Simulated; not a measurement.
An unnamed-code run. Input:

Unnamed-code input:
```yaml
crystal:
  lattice:
    - [3.8637999462, 0.0, 0.0]
    - [0.0, 3.8637999462, 0.0]
    - [0.0, 0.0, 3.8637999462]
  atoms:
    - { symbol: Ta, position: [0.0, 0.0, 0.0] }
    - { symbol: Rh, position: [0.0, 0.5, 0.5] }
    - { symbol: Rh, position: [0.5, 0.0, 0.5] }
    - { symbol: Rh, position: [0.5, 0.5, 0.0] }
kpoints:
  mp_grid: { grid: [11, 11, 11] }
  band_path:
    path:
      - [[0.0, 0.0, 0.0], [0.0, 0.5, 0.0], [0.5, 0.5, 0.0], [0.0, 0.0, 0.0], [0.5, 0.5, 0.5], [0.0, 0.5, 0.0]]  # Γ-X-M-Γ-R-X
      - [[0.5, 0.5, 0.5], [0.5, 0.5, 0.0]]  # R-M
    npoints: 18
hamiltonian:
  xc: r2scan
  pseudopotentials: { kind: paw }
scf:
  n_extra_bands: 8
  convergence: { dr2_threshold: 0.0000000001 }
  occupations: { method: gaussian, width: 0.1 }
checkpoint: { write: metal.run }
output:
  forces: true
  stress: true
  eigenvalues: true
  cutoff_correction: 700 eV
  dos:
    e_range: [-15.0, 12.0]
    de: 0.05
    nscf_kmesh: { grid: [16, 16, 16] }
    projected: { site_lists: { cell: [Rh, Ta] } }
```

Output (shortened):

```
Pseudopotentials: kind: paw
Pseudopotential: Ta, paw, valence charge 13
Pseudopotential: Rh, paw, valence charge 17
Functional definition: r2SCAN
Crystal: 4 atoms, lattice volume = 57.682 Å³
Basis set: ecut = 500 eV, 1419 PW (Γ), exchange–correlation on 120×120×120 points (64 copies of the dense FFT grid, shifted against one another)
Bands: 40, of which v1, the nominal top of the filled ones, is band 32 counted from 1 (31 counted from 0)
Symmetry: 48 space group operations
Space group: Pm-3m (ITA 221), of the structure as read, at distance tolerance 3.9e-5 Å
k-points: 56 of 1331
PAW frozen core: Ta, regenerated for the run's functional
PAW frozen core: Rh, regenerated for the run's functional
Initial wavefunctions: pseudopotential atomic-orbital guess
Eigensolver: davidson
Functional: x = r2scan, c = r2scan; τ floored in thin density (d = 2e-4 eV/Å³)
SCF iter   1: F=—  HF=-29192.702871 eV  |F-HF|=—  |Δ(HF+E_count)|=         —  Δρ=1.09e-2  dr2=5.63e-2  dr2_τ=5.94e-2  ethr=1.77e-3  ⟨swp⟩=5.4  Hψ=7985  notcnv=0
all-band conjugate gradients solve this SCF's bands
preconditioner: auto → Kerker (q_TF=auto, 2.776 Å⁻¹)
SCF iter   2: F=—  HF=-29192.735848 eV  |F-HF|=—  |Δ(HF+E_count)|=   3.30e-2  Δρ=6.31e-3  dr2=8.77e-3  dr2_τ=2.60e-3  ethr=8.80e-5  ⟨swp⟩=2.0  Hψ=3121  notcnv=0
SCF iter   3: F=—  HF=-29192.737523 eV  |F-HF|=—  |Δ(HF+E_count)|=   1.67e-3  Δρ=1.70e-3  dr2=1.70e-3  dr2_τ=1.68e-4  ethr=1.37e-5  ⟨swp⟩=2.5  Hψ=3834  notcnv=0
SCF iter   4: F=—  HF=-29192.737559 eV  |F-HF|=—  |Δ(HF+E_count)|=   3.58e-5  Δρ=3.51e-4  dr2=3.89e-5  dr2_τ=7.70e-6  ethr=2.66e-6  ⟨swp⟩=2.2  Hψ=2951  notcnv=0
SCF iter   5: F=—  HF=-29192.737599 eV  |F-HF|=—  |Δ(HF+E_count)|=   4.08e-5  Δρ=1.65e-4  dr2=2.25e-5  dr2_τ=9.73e-7  ethr=6.08e-8  ⟨swp⟩=2.0  Hψ=3512  notcnv=0
SCF iter   6: F=—  HF=-29192.737605 eV  |F-HF|=—  |Δ(HF+E_count)|=   6.08e-6  Δρ=4.03e-5  dr2=9.56e-7  dr2_τ=5.95e-8  ethr=3.52e-8  ⟨swp⟩=2.0  Hψ=2948  notcnv=0
SCF iter   7: F=—  HF=-29192.737606 eV  |F-HF|=—  |Δ(HF+E_count)|=   4.47e-7  Δρ=1.43e-5  dr2=1.30e-7  dr2_τ=5.01e-9  ethr=1.49e-9  ⟨swp⟩=2.0  Hψ=2971  notcnv=0
SCF iter   8: F=—  HF=-29192.737606 eV  |F-HF|=—  |Δ(HF+E_count)|=   1.77e-7  Δρ=3.77e-6  dr2=8.10e-9  dr2_τ=6.20e-10  ethr=2.03e-10  ⟨swp⟩=2.0  Hψ=3051  notcnv=0
SCF iter  10: F=-29192.737606 eV  HF=-29192.737606 eV  |F-HF|=0.00e0  |Δ(HF+E_count)|=  7.28e-12  Δρ=1.07e-7  dr2=6.60e-12  dr2_τ=3.76e-13  ethr=1.00e-12  ⟨swp⟩=9.0  Hψ=8079  notcnv=0
SCF 1 converged in 10 iterations: F = -29192.737606 eV  dr2 = 6.60e-12
NSCF: frozen V_eff on 110 k-points
NSCF: frozen V_eff on 165 k-points
SCF converged after 10 iterations
Free energy (F): -29192.737606 eV
Harris-Foulkes:  -29192.737606 eV  (|F-HF|=0.00e0)
Internal energy: -29192.727788 eV  (E = F + TS)
E sigma→0 (E₀):  -29192.732697 eV
Entropy (-TS):   -0.009818 eV (-2.454 meV/atom)
Estimated correction to a cutoff of 700 eV: -0.006649 eV
Fermi energy:    21.908197 eV
--- Per-component energies (eV) ---
  E_band       = -406.735755
  E_kinetic    = 2087.813339
  E_local      = -5395.216190  (includes V_loc(G=0)·N_el)
  E_nonlocal   = 1077.486845
  E_hartree    = 1929.586132
  E_xc         = -857.020563
  E_vxc        = -1168.331303  (∫ρ·V_xc dr)
  E_paw        = -19234.598364  (= ΣΔE_a)
  E_vpaw       = -943.235556  (= ΣTr[D̂ρ^β])
  E_aug_tail   = 0.002021  (compensation charges beyond the density's cutoff)
  E_vtau       = 75.572839  (kinetic-family band-sum trace: ∫τ·v_τ [+ j·A + Jᵃ·Aᵃ] dr)
  E_ewald      = -8798.914850
  E_core_change = -1.866159  (= ΣΔE_core)
  E_smearing   = -0.009818  (= −TS)
  E_closure    =  0.000000  (closes the sum)
  Σ components = -29192.737606   (vs F -29192.737606, Δ=0.00e0)
  [band-id]    e_kinetic+e_local+e_nonlocal+2·e_hartree+e_vxc+e_vpaw+e_augmentation_tail+e_vtau = -406.735741   (vs E_band -406.735755, Δ=1.41e-5)
--- Forces (eV/Å), atoms counted from 1 ---
  atom   1  Ta     0.00000000     0.00000000     0.00000000
  atom   2  Rh     0.00000000     0.00000000     0.00000000
  atom   3  Rh     0.00000000     0.00000000     0.00000000
  atom   4  Rh     0.00000000     0.00000000     0.00000000
  max |Σ_I F_I| component: 0.0 eV/Å
--- Stress (GPa, compression-positive) ---
       -0.000105       0.000000       0.000000
        0.000000      -0.000105       0.000000
        0.000000       0.000000      -0.000105
  P = ⅓ Tr σ = -0.0001 GPa (-0.001 kbar)
  The stress holds the Pulay correction. Without it, at fixed plane waves, as pw.x and ABINIT print it: P = -0.0461 GPa
  The stress includes an estimate of the error left by incomplete SCF convergence (largest component  0.0000 GPa …
--- Band table (eV; the first three rows and the last of 56) ---
  k-point 0: bands = ["-58.9809", "-58.8786", "-58.8786", "-48.3823", "-26.2513", "-26.2513", "-26.2513", "-26.0046", "-26.0046", "-26.0046", "-25.7766", "-25.7766", "-25.7766", "-14.1734", "-14.1734", "-14.1734", "13.3398", "15.4720", "15.4720", "15.8250", "16.0978", "16.0978", "16.0978", "19.2291", "19.2291", "19.2291", "21.2727", "21.2727", "22.3540", "22.9405", "22.9405", "22.9405", "25.2053", "25.2053", "25.3572", "25.3572", "25.3572", "26.5430", "26.5430", "26.5430"]
  k-point 1: bands = ["-58.9791", "-58.8805", "-58.8786", "-48.3823", "-26.2459", "-26.2459", "-26.2428", "-26.0063", "-26.0063", "-26.0053", "-25.7856", "-25.7803", "-25.7803", "-14.1788", "-14.1747", "-14.1747", "13.4619", "15.5476", "15.5619", "15.8970", "16.1484", "16.1776", "16.1776", "19.1494", "19.2819", "19.2819", "21.1866", "21.2881", "22.2651", "22.5689", "22.5689", "22.9408", "24.5766", "25.0542", "25.0542", "25.1077", "25.4631", "26.5269", "27.0855", "27.0855"]
  k-point 2: bands = ["-58.9737", "-58.8857", "-58.8786", "-48.3824", "-26.2304", "-26.2304", "-26.2180", "-26.0116", "-26.0116", "-26.0072", "-25.8118", "-25.7905", "-25.7905", "-14.1932", "-14.1780", "-14.1780", "13.8175", "15.7547", "15.8209", "16.1055", "16.2983", "16.4149", "16.4149", "18.9226", "19.4313", "19.4313", "20.9425", "21.3244", "21.7465", "21.7465", "22.0037", "22.9416", "23.4771", "24.4751", "24.4751", "24.8552", "25.2084", "26.4860", "28.1661", "28.1661"]
  k-point 55: bands = ["-58.9134", "-58.9114", "-58.9114", "-48.3814", "-26.3185", "-26.2541", "-26.2540", "-26.2540", "-25.8540", "-25.8540", "-25.8526", "-25.7570", "-25.7570", "-14.1966", "-14.1944", "-14.1944", "15.5310", "15.8995", "15.9332", "15.9332", "18.7045", "18.7045", "18.7888", "19.1491", "19.2563", "19.2563", "19.5571", "19.5571", "21.8609", "21.8609", "22.3388", "22.4804", "22.5104", "23.1740", "23.1740", "24.7647", "24.7647", "25.2113", "25.8557", "25.8557"]
  band table: 40 of 40 bands, residual norms ≤ 1.0e-3 eV
```

Cost: about 50 core-seconds (a rough figure) on shared cores.

The workflow started from a Materials Project entry (that database holds measured and hypothetical structures alike); the Crystallography Open Database files this formula in space group No. 221, but the cells were not matched. Its standing as an ambient phase is unchecked. Symmetry was held in the r²SCAN relaxation; whether a distortion lowers the energy is not shown. No spin polarisation was allowed. Spin–orbit coupling is left out wherever it is not named.

Potentials: the later of the program's two PAW sets.

The unnamed code is a plane-wave DFT program.
